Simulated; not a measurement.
AgW in space group Cmcm (No. 63; Ag on 4c, W on 4c) at seven volumes, DFT-PBEsol with PAW potentials, shape and atoms relaxed at each. One row is withheld.

```
V (Å³/atom)  P (GPa)
-----------  -------
14.880         23.50
15.371         14.24
15.861          6.48
16.352          0.00
16.842         -5.39
17.333         -9.84
17.823             ?
```

Question: Fit the shown pressures and predict the withheld one.

Answer: Third-order Birch–Murnaghan: P = (3/2)B₀(x^(7/2) − x^(5/2))[1 + (3/4)(B′ − 4)(x − 1)] with x = (V₀/V)^(2/3). Least squares on the six rows gives V₀ = 16.353 Å³/atom, B₀ = 196.2 GPa, B′ = 5.05. At V = 17.823, x = 0.9442 and P = -13.60 GPa. The run itself gave -13.47 GPa.

The start of the workflow was typed in or built on a structure type; neither database checked (COD, Materials Project) lists it. Whether it is the stable phase at ambient conditions was not checked. The PBEsol relaxation kept the symmetry of its start; its stability against distortions is not shown here. No spin polarisation was allowed. Its formation energy is positive at this level, so the cell may be metastable or incomplete. Scalar-relativistic: spin–orbit coupling is off unless named, which matters more the heavier the elements.

Potentials: the earlier of the program's two PAW sets. The files were generated under PBE; for other functionals the program regenerates the frozen cores, and for LDA and PBEsol the local potential too.
